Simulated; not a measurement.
**SnSe2 — ¹¹⁹Sn Mössbauer parameters**

Cell: a COD entry, ions relaxed with PBE at fixed cell.

```
Sn Se
1.0
     3.81100    0.00000    0.00000
    -1.90550    3.30042    0.00000
     0.00000    0.00000    6.13600
Sn Se
1 2
Direct
  0.00000 0.00000 0.00000
  0.33333 0.66667 0.26170
  0.66667 0.33333 0.73830
```

Atoms are numbered from 1 in the order listed; like atoms form one site, named after its first atom.

Method: Kohn–Sham DFT, PBE, plane waves and PAW, scalar-relativistic, 420 eV cutoff, Γ-centred 13×13×7 k-points, Fermi–Dirac smearing 0.02 eV.

Isomer shifts (against SnO₂) follow from the electron density at the nucleus, δ = α(ρ − ρ₀), with α = 0.099 mm s⁻¹ a₀³ and ρ₀ = 183191.44 a₀⁻³ from a line fitted to 8 measured compounds at this level of theory (rms miss 0.12 mm/s). ΔE_Q = ½eQV_zz(1 + η²/3)^½ with Q = -0.132 b for the 23.9 keV state.

Problem. What would the ¹¹⁹Sn spectrum's parameters be?

Solution. 

```
site  atoms     first shell  ρ − ρ₀ (a₀⁻³)  δ (mm/s)  ΔE_Q (mm/s)     η
  Sn      1  6 Se at 2.72 Å           13.9      1.37         0.02  0.00
```

The shift of Sn is between ionic Sn(IV) and covalent tin.

Without spin–orbit coupling (the program notes it for Sn) the gradients can shift by some per cent, and by up to a factor of two, as the program warns.

The relaxation (5 steps) took 67 s of wall time (67 s of CPU time) and 0.55 GiB at its peak, on 1 thread of Arm Neoverse V2 (aarch64; 8 cores open to the job, memory cap 3.0 GiB, no GPU), a shared host with a load of 0.8 a core.
